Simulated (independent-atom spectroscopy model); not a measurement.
Data sheet for BaAs₂Rh₂ from an independent-atom model

Density 7.601 g/cm³ (from a DFT-relaxed cell); formula mass 493 g/mol; mass fractions Ba 27.9 %, As 30.4 %, Rh 41.7 %.

**Photon attenuation.** Calculated by the mixture rule from the Elam, Ravel and Sieber tables (narrow beam).

| hν (keV) | μ/ρ (cm²/g) | half-value layer (mm) | photo (%) | coherent (%) | incoherent (%) |
| --- | --- | --- | --- | --- | --- |
| 2.47 | 1209 | 0.000754 | 99.5 | 0.5 | 0.0 |
| 5 | 424.5 | 0.00215 | 99.0 | 1.0 | 0.0 |
| 20 | 28.79 | 0.0317 | 96.0 | 3.7 | 0.3 |
| 30 | 21.24 | 0.0429 | 96.7 | 2.8 | 0.5 |
| 36.2 | 12.83 | 0.0711 | 95.6 | 3.5 | 0.9 |
| 59.54 | 5.298 | 0.172 | 93.9 | 3.9 | 2.2 |
| 122.1 | 0.8135 | 1.12 | 79.0 | 7.2 | 13.8 |
| 140.5 | 0.5834 | 1.56 | 73.4 | 7.8 | 18.8 |
| 275 | 0.1677 | 5.44 | 37.3 | 7.8 | 54.8 |
| 300 | 0.1496 | 6.10 | 32.8 | 7.4 | 59.7 |

**X-ray fluorescence.** Simulated primary fluorescence of a thick homogeneous sample (Sherman equation, xraylib cascade cross sections); no secondary enhancement or detector response. Only a fixed set of main lines is modelled (Kα, Kβ; from Sc Lℓ, Lη, Lα, Lβ1-4,6,15, Lγ1-3; from Gd Mα and Mβ, which are rough), and Siegbahn partners within 80 eV are merged at their weighted mean. Lines under 1 keV or 0.3 % are left out.

Conditions: 17.479 keV photons, incidence 45°, take-off 45° from the surface.

```tsv
energy (keV)	assignment	relative intensity	depth (μm)
2.696	Rh Lα1,2	0.31	0.92
4.465	Ba Lα1,2	1.0	1.5
4.827	Ba Lβ1	0.71	1.8
4.897	Ba Lβ3,4	0.43	1.9
10.532	As Kα1,2	100.0	6.9
11.724	As Kβ1,3	17.7	8.3
11.864	As Kβ2	0.67	8.5
```

The depth is the 1/e sampling depth of each line in this geometry.

**X-ray optical constants.** Calculated from Henke scattering factors for independent atoms, n = 1 − δ + iβ; rough below about 100 eV and near edges. The attenuation length counts photoabsorption alone, and no critical angle is given where β exceeds 0.3 δ.

| hν (eV) | δ | β | attenuation length (μm) | critical angle (°) |
| --- | --- | --- | --- | --- |
| 353 | 3.528e-03 | 3.124e-03 | 0.0895 | – |
| 392.4 | 3.413e-03 | 2.938e-03 | 0.0856 | – |
| 914 | 1.122e-03 | 5.544e-04 | 0.195 | – |
| 1253.6 | 6.234e-04 | 2.204e-04 | 0.357 | – |
| 2293.2 | 2.321e-04 | 4.919e-05 | 0.875 | 1.23 |
| 2350 | 2.210e-04 | 4.517e-05 | 0.930 | 1.20 |
| 6403.8 | 3.223e-05 | 4.161e-06 | 3.70 | 0.460 |
| 6930.3 | 2.775e-05 | 3.132e-06 | 4.55 | 0.427 |
| 9251.7 | 1.564e-05 | 1.088e-06 | 9.80 | 0.320 |

The total electron density is 1.97 per Å³.
